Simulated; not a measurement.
A run. Input:

Input:
```yaml
crystal:
  lattice:
    - [1.5709448794, -6.6828519263, 0.0]
    - [1.5709448794, 6.6828519263, 0.0]
    - [0.0, 0.0, 3.1334658755]
  atoms:
    - { symbol: Si, position: [0.703053272, 0.296946728, 0.25] }
    - { symbol: Si, position: [0.296946728, 0.703053272, 0.75] }
    - { symbol: B, position: [0.4670756386, 0.5329243614, 0.75] }
    - { symbol: B, position: [0.5329243614, 0.4670756386, 0.25] }
    - { symbol: W, position: [0.1029055862, 0.8970944138, 0.75] }
    - { symbol: W, position: [0.8970944138, 0.1029055862, 0.25] }
kpoints:
  mp_grid: { grid: [13, 13, 13] }
hamiltonian:
  xc: r2scan
  pseudopotentials: { paw: { folder: ./paw }, kind: paw }
scf:
  occupations: { method: gaussian, width: 0.05 }
checkpoint: { read: metal.run }
output: { write_density: true, elf: true, volumetric_format: npy }
basis: { fft_grid_basis: typed }
```

Output (shortened):

```
Pseudopotential: Si, paw, valence charge 4
Pseudopotential: B, paw, valence charge 3
Pseudopotential: W, paw, valence charge 14
Functional definition: r2SCAN
Crystal: 6 atoms, lattice volume = 65.793 Å³
Basis set: ecut = 500 eV, 1651 PW (Γ), exchange–correlation on 216×216×96 points (64 copies of the dense FFT grid, shifted against one another)
Bands: 33, of which v1, the nominal top of the filled ones, is band 21 counted from 1 (20 counted from 0)
Symmetry: 8 space group operations
Space group: Cmcm (ITA 63), of the structure as read, at distance tolerance 4.0e-5 Å
k-points: 343 of 2197
Stability of the state it starts from, as read at its close in the unpolarized treatment …
iter 1 solved again at ethr=2.72e-7 eV; its pass at ethr=3.10e-3 eV (dr2=1.14e-4 eV) is discarded
SCF iter   1: F=—  HF=-22388.308605 eV  |F-HF|=—  |Δ(HF+E_count)|=         —  Δρ=3.81e-7  dr2=7.27e-11  dr2_τ=1.19e-11  ethr=2.72e-7  ⟨swp⟩=2.9  Hψ=82375  notcnv=0
preconditioner: auto → Kerker (q_TF=auto, 2.532 Å⁻¹)
SCF iter   2: F=—  HF=-22388.308606 eV  |F-HF|=—  |Δ(HF+E_count)|=   7.75e-7  Δρ=1.87e-7  dr2=2.02e-11  dr2_τ=9.60e-12  ethr=1.00e-12  ⟨swp⟩=6.9  Hψ=44353  notcnv=0
SCF iter   3: F=-22388.308606 eV  HF=-22388.308606 eV  |F-HF|=2.55e-11  |Δ(HF+E_count)|=  3.64e-12  Δρ=1.42e-7  dr2=1.17e-11  dr2_τ=1.17e-12  ethr=1.00e-12  ⟨swp⟩=1.0  Hψ=24060  notcnv=0
SCF 1 converged in 3 iterations: F = -22388.308606 eV  dr2 = 1.17e-11
SCF converged after 3 iterations
Free energy (F): -22388.308606 eV
Harris-Foulkes:  -22388.308606 eV  (|F-HF|=2.55e-11)
Internal energy: -22388.305306 eV  (E = F + TS)
E sigma→0 (E₀):  -22388.306956 eV
Entropy (-TS):   -0.003300 eV (-0.550 meV/atom)
Fermi energy:    18.869185 eV
--- Per-component energies (eV) ---
  E_band       = -166.106681
  E_kinetic    = 1041.661010
  E_local      = -1665.122505  (includes V_loc(G=0)·N_el)
  E_nonlocal   = 7.361951
  E_hartree    = 732.137146
  E_xc         = -676.753034
  E_vxc        = -701.551610  (∫ρ·V_xc dr)
  E_paw        = -18411.568317  (= ΣΔE_a)
  E_vpaw       = -348.063716  (= ΣTr[D̂ρ^β])
  E_aug_tail   = 0.000162  (compensation charges beyond the density's cutoff)
  E_vtau       = 35.333797  (kinetic-family band-sum trace: ∫τ·v_τ [+ j·A + Jᵃ·Aᵃ] dr)
  E_ewald      = -3414.655662
  E_core_change = -1.366058  (= ΣΔE_core)
  E_smearing   = -0.003300  (= −TS)
  E_closure    =  0.000000  (closes the sum)
  Σ components = -22388.308606   (vs F -22388.308606, Δ=0.00e0)
  [band-id]    e_kinetic+e_local+e_nonlocal+2·e_hartree+e_vxc+e_vpaw+e_augmentation_tail+e_vtau = -166.106618   (vs E_band -166.106681, Δ=6.32e-5)
--- Band table (eV; the first three rows and the last of 343) ---
  k-point 0: bands = ["-57.7049", "-57.6943", "-21.4979", "-21.3729", "-21.3430", "-21.2860", "-21.2410", "-21.1939", "2.7070", "5.8964", "6.5672", "12.1481", "13.3315", "13.6346", "13.9533", "14.1945", "14.9487", "15.8077", "16.2098", "18.6150", "18.9337", …
  k-point 1: bands = ["-57.7041", "-57.6937", "-21.4936", "-21.3707", "-21.3417", "-21.2941", "-21.2510", "-21.2117", "2.8112", "5.9550", "6.6847", "12.2099", "12.6156", "13.8543", "13.9782", "14.2331", "15.0188", "15.8061", "16.0426", "18.4278", "18.5720", …
  k-point 2: bands = ["-57.7017", "-57.6922", "-21.4821", "-21.3645", "-21.3380", "-21.3291", "-21.2661", "-21.2598", "3.1190", "6.1294", "7.0271", "11.6046", "12.3788", "13.2432", "14.0377", "14.2960", "15.1047", "15.7428", "16.2471", "17.9064", "17.9835", …
  k-point 342: bands = ["-57.6882", "-57.6869", "-21.5415", "-21.5392", "-21.3431", "-21.3290", "-21.3253", "-21.3230", "6.5242", "6.7503", "7.6601", "7.9291", "12.0675", "12.8882", "12.9217", "13.4177", "14.2639", "14.4699", "16.9569", "17.2684", "17.5571", …
```

Cost: around 50 core-seconds (rough) on shared cores.

The start of the workflow was typed in or built on a structure type; neither database checked (COD, Materials Project) lists it. Whether it is the stable phase at ambient conditions was not checked. The cell was relaxed with r²SCAN under the symmetry of its start; whether a distortion lowers the energy is not shown. No spin polarisation was allowed. Spin–orbit coupling is left out wherever it is not named.

Potentials: the earlier of the program's two PAW sets. The files were generated under PBE; for other functionals the program regenerates the frozen cores, and for LDA and PBEsol the local potential too.

The program is a plane-wave DFT code.
